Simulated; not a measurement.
# Calculated quadrupolar parameters for Mg3TiB2O8

The cell is a computed structure from the Materials Project (it need not be an observed phase).

```cif
data_Mg3TiB2O8
_symmetry_space_group_name_H-M 'Pmc2_1'
_symmetry_Int_Tables_number 26
_cell_length_a 3.1286
_cell_length_b 9.5022
_cell_length_c 9.3885
_cell_angle_alpha 90.000
_cell_angle_beta 90.000
_cell_angle_gamma 90.000
loop_
_atom_site_label
_atom_site_type_symbol
_atom_site_symmetry_multiplicity
_atom_site_Wyckoff_symbol
_atom_site_fract_x
_atom_site_fract_y
_atom_site_fract_z
Mg1 Mg 2 a 0.0000 0.5677 0.8977
Mg3 Mg 2 b 0.5000 0.9361 0.1032
Mg5 Mg 2 a 0.0000 0.8189 0.3710
Ti Ti 2 b 0.5000 0.6854 0.6085
B9 B 2 b 0.5000 0.3796 0.6699
B11 B 2 a 0.0000 0.1182 0.3293
O13 O 2 b 0.5000 0.5060 0.7507
O15 O 2 a 0.0000 0.9965 0.2484
O17 O 2 b 0.5000 0.3899 0.5258
O19 O 2 a 0.0000 0.1150 0.4728
O21 O 2 a 0.0000 0.6307 0.5033
O23 O 2 b 0.5000 0.8554 0.5220
O25 O 2 a 0.0000 0.7475 0.7580
O27 O 2 b 0.5000 0.7497 0.2392
```

One atom of each set is listed.

The numbers come from a DFT calculation (r2SCAN, plane waves and PAW, scalar-relativistic, 500 eV cutoff, Γ-centred 7×3×3 k-points, Fermi–Dirac smearing 0.02 eV).

Conventions: |V_zz| ≥ |V_yy| ≥ |V_xx|, η = (V_xx − V_yy)/V_zz, C_Q = eQV_zz/h.

²⁵Mg: I = 5/2, Q = 199.4 mb; 47Ti: I = 5/2, Q = 302.0 mb; 11B: I = 3/2, Q = 40.59 mb; ¹⁷O: I = 5/2, Q = -25.58 mb. Nuclear quadrupole moments: year-2017 set (Pyykkö).

```csv
site,atoms,first shell,V_zz (10²¹ V/m²),η,C_Q (MHz)
Mg1,2,6 O at 2.01–2.17 Å,1.25,0.49,6.01
Mg3,2,6 O at 2.04–2.18 Å,0.66,0.95,3.17
Mg5,2,6 O at 2.04–2.18 Å,0.75,0.56,3.61
Ti,2,6 O at 1.81–2.18 Å,6.18,0.68,45.1
B9,2,3 O at 1.36–1.42 Å,2.82,0.25,2.77
B11,2,3 O at 1.35–1.44 Å,2.80,0.42,2.75
O13,2,"1 B at 1.42 Å, 1 Ti at 2.16 Å, 2 Mg at 2.17 Å",5.32,0.77,-3.29
O15,2,"1 B at 1.38 Å, 3 Mg at 2.04–2.15 Å",-6.17,0.84,3.82
O17,2,"1 B at 1.36 Å, 2 Mg at 2.01 Å; also 1 Ti at 2.91 Å, 1 Mg at 3.18 Å",-7.47,0.61,4.62
O19,2,"1 B at 1.35 Å, 2 Mg at 2.04 Å; also 2 Mg at 2.97–3.10 Å",-8.10,0.45,5.01
O21,2,"2 Ti at 1.92 Å, 2 Mg at 2.13–2.18 Å; also 2 B at 3.25 Å",-3.14,0.14,1.94
O23,2,"1 Ti at 1.81 Å, 3 Mg at 2.12–2.14 Å; also 2 B at 3.29 Å",1.22,0.45,-0.752
O25,2,"1 B at 1.44 Å, 1 Mg at 2.15 Å, 2 Ti at 2.18 Å",-6.81,0.57,4.21
O27,2,"1 B at 1.39 Å, 3 Mg at 2.10–2.18 Å",-5.96,0.94,3.68
```


At this cell the r2SCAN pressure is -6 GPa, so with r2SCAN the cell would shrink if it were relaxed. The entry's cell may itself be off. The largest force is 0.4 eV/Å, so the atoms aren't at the calculated equilibrium and relaxing them would move these values. Where η is near 1 the sign of V_zz means little.

Hardware: 1 thread of Intel Xeon 6975P-C (Granite Rapids) (x86_64; 16 cores open to the job, memory cap 2.5 GiB, no GPU), a shared host with a load of 0.5 a core. Wall time 85 s, CPU time 85 s, peak memory 1.3 GiB.
